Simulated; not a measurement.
The start is a database structure of NaI (Materials Project). The structure is fully relaxed (lattice and positions, P = 0) with r2SCAN (plane waves to 500 eV, PAW, scalar-relativistic). The first steps use a coarse 6×6×6 k-mesh.

The start:
```
NaI
1.0
    0.00000     3.21866     3.21866
    3.21866     0.00000     3.21866
    3.21866     3.21866     0.00000
Na I
1 1
Direct
  0.00000   0.00000   0.00000
  0.50000   0.50000   0.50000
```

* **Outcome**: The space group stays Fm-3m (No. 225) (the run could not lower it); the end is rock salt type, with 2 atoms in the primitive cell
* **Energy released**: under 1 meV/atom
* **Volume change**: +1.1 %, from 33.34 to 33.71 Å³/atom
* **Band gap at the end**: 4.45 eV, direct at Γ (no spin-orbit coupling)
* **Optimiser moves**: 2

Final structure:

Space group Fm-3m (No. 225); a = b = c = 6.461 Å, α = β = γ = 90.00°

```
atom  site  symmetry       x       y       z
----  ----  --------  ------  ------  ------
Na      4a      m-3m  0.0000  0.0000  0.0000
I       4b      m-3m  0.5000  0.5000  0.5000
```
(The calculation used a cell of 2 atoms; values per cell refer to that cell.)

Final values are on a 9×9×9 k-mesh of the relaxed cell. No spin polarisation in the result.

The run could not lose the symmetry of its start; a randomly shaken copy of 2 atoms returns to this structure.

All atoms sit on sites fixed by symmetry, so only the cell could relax.
